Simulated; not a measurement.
HSi₄:
```
CELL_PARAMETERS angstrom
      3.87173     0.00000     0.00000
     -1.93586     3.35301     0.00000
      0.00000     0.00000    53.00000
ATOMIC_POSITIONS crystal
  Si 0.33333 0.66667 0.40381
  Si 0.66667 0.33333 0.41815
  Si 0.66667 0.33333 0.46279
  Si 0.00000 0.00000 0.47767
  Si 0.00000 0.00000 0.52233
  Si 0.33333 0.66667 0.53721
  Si 0.33333 0.66667 0.58185
  Si 0.66667 0.33333 0.59619
  H  0.33333 0.66667 0.37542
  H  0.66667 0.33333 0.62458
```
Free-standing layer in the xy plane with vacuum along z and no interaction between images.

Relaxed with PBE.

Q: All from plane-wave PAW PBE, unless another level is named. Give the hole effective mass, in the valley at Γ.

A: band 1: 0.95 mₑ; band 2: 0.13 mₑ (the two meet at Γ; without spin–orbit coupling, which would split them and change the masses there).

Q: Give the ionisation potential (Kohn–Sham).

A: 4.79 eV.

Q: What about the electron effective mass, in the valley on the Γ–M line that runs along y, 90 % of the way from Γ?

A: 0.12 along x, 2.2 along y (mₑ).

Q: What about the band gap?

A: 1.00 eV (indirect).

Space group P-3m1 (diamond (111) sheet of 4 bilayers). The layer was typed in or built on a layer type; whether it exists free-standing was not checked. The PBE relaxation kept the symmetry of its start; whether a distortion lowers the energy is not shown.

Potentials: the later of the program's two PAW sets.
